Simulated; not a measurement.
BeCdS₂ in space group P3m1 (No. 156; Cd on 1b, S on 1b, Be on 1c, S on 1c) under volume change, PBEsol (plane waves, PAW), shape and atoms relaxed at each volume.

| V (Å³/atom) | E − E(relaxed) (meV/atom) | P (GPa) | gap on the k-mesh (eV) |
|---|---|---|---|
| 17.311 | 37.9 | 7.66 | 1.78 |
| 17.882 | 16.0 | 4.72 | 1.81 |
| 18.452 | 3.8 | 2.18 | 1.83 |
| 19.023 | 0.0 | 0.00 | 1.83 |
| 19.594 | 3.5 | -1.90 | 1.83 |
| 20.164 | 13.2 | -3.53 | 1.81 |
| 20.735 | 28.4 | -4.95 | 1.78 |

Problem. What does a third-order Birch–Murnaghan fit give for V₀, B₀ and B′?

Solution. V₀ = 19.02 Å³/atom, B₀ = 67.8 GPa, B′ = 3.8.

The start of the workflow was typed in or built on a structure type; neither database checked (COD, Materials Project) lists it. Whether it is the stable phase at ambient conditions was not checked. The PBEsol relaxation kept the symmetry of its start; whether a distortion lowers the energy is not shown. The volume moved by 22 % from the start of the relaxation. Scalar-relativistic: spin–orbit coupling is off unless named, which matters more the heavier the elements.

Potentials: the earlier of the program's two PAW sets. The files were generated under PBE; for other functionals the program regenerates the frozen cores, and for LDA and PBEsol the local potential too.
